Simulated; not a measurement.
CoPdO$_{2}$:
```xyz
4
Lattice="1.4072 0.8124 5.8786 -1.4072 0.8124 5.8786 0.0000 -1.6249 5.8786" Properties=species:S:1:pos:R:3 pbc="T T T"
Pd     0.0000     0.0000     0.0000
Co     0.0000     0.0000     8.8179
O      0.0000     0.0000     1.9855
O      0.0000     0.0000    15.6503
```

Relaxed with PBEsol. Special points in fractions of this cell's reciprocal vectors: Γ (0.000, 0.000, 0.000); T (0.500, 0.500, 0.500); H2 (0.821, 0.179, 0.500); H0 (0.500, -0.179, 0.179); L (0.500, 0.000, 0.000); S0 (0.340, -0.340, 0.000); S2 (0.660, 0.000, 0.340); F (0.500, 0.000, 0.500).

**Question.** List the band energies nearest the Fermi level at these points for plane-wave PAW PBEsol with spin–orbit coupling.

**Answer.** In eV from the Fermi level; about four levels below and three above (degenerate sets whole), none deeper than 8.9 eV; points with the same levels are listed once.

```
k                     below                above
--  -----------------------  -------------------
Γ   -1.52 -1.52 -1.07 -1.07  2.06 2.06 2.07 2.07
T   -0.81 -0.81 -0.56 -0.56  1.73 1.73 1.77 1.77
H2  -1.22 -1.22 -0.74 -0.74  0.41 0.41 1.28 1.28
L   -0.79 -0.79 -0.48 -0.48  0.72 0.72 1.30 1.30
S0  -1.22 -1.22 -0.72 -0.72  0.40 0.40 1.29 1.29
F   -0.86 -0.86 -0.48 -0.48  0.11 0.11 1.94 1.94
```

Space group R-3m. The cell was relaxed with PBEsol under the symmetry of its start. The workflow began spin-polarised and lost its moments. No Hubbard U is applied. The compound is a well-known metal: with 47 electrons, an odd number, in a nonmagnetic cell, a band must stay partly filled.

Potentials: the later of the program's two PAW sets.
